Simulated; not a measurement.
TaSe2:
```
TaSe2
1.0
    3.47087     0.00000     0.00000
   -1.73543     3.00586     0.00000
    0.00000     0.00000    14.37223
Ta Se
2 4
Cartesian
  0.00000   2.00391   3.59306
  1.73543   1.00195  10.77917
  0.00000   2.00391  12.45528
  1.73543   1.00195   1.91695
  1.73543   1.00195   5.26917
  0.00000   2.00391   9.10306
```

Relaxed with PBE. Special points in fractions of this cell's reciprocal vectors: Γ (0.000, 0.000, 0.000); M (0.500, 0.000, 0.000); K (0.333, 0.333, 0.000); A (0.000, 0.000, 0.500); L (0.500, 0.000, 0.500); H (0.333, 0.333, 0.500).

Task: List the band energies nearest the Fermi level at these points for PBE (plane waves, PAW).

Result: In eV from the Fermi level; about four levels below and three above (degenerate sets whole), none deeper than 8.9 eV; points with the same levels are listed once.

```tsv
k	below	above
Γ	-0.89 -0.89 -0.87 -0.87	0.45 1.02 3.17 3.17 3.17 3.17
M	-0.96 -0.90 -0.39 -0.30	3.09 3.10 3.38
K	-2.73 -2.73 -1.70 -1.70	0.63 0.71 2.11 2.11
A	-0.88 -0.88 -0.88 -0.88	0.82 0.82 3.17 3.17 3.17 3.17
L	-0.93 -0.93 -0.34 -0.34	3.10 3.10 3.42 3.42
H	-2.68 -2.68 -1.72 -1.72	0.67 0.67 2.11 2.11
```

Space group P6_3/mmc. The first step of the workflow began from a Materials Project structure, measured or hypothetical; the Crystallography Open Database files this formula in space group No. 194, but the cells were not matched. Whether it is the stable phase at ambient conditions was not checked. The PBE relaxation kept the symmetry of its start; whether a distortion lowers the energy is not shown. The workflow began spin-polarised and lost its moments. A crystal of weakly bound layers computed without a dispersion correction: the cell and the soft elastic constants depend strongly on that. Spin–orbit coupling is left out wherever it is not named.

Potentials: the earlier of the program's two PAW sets.
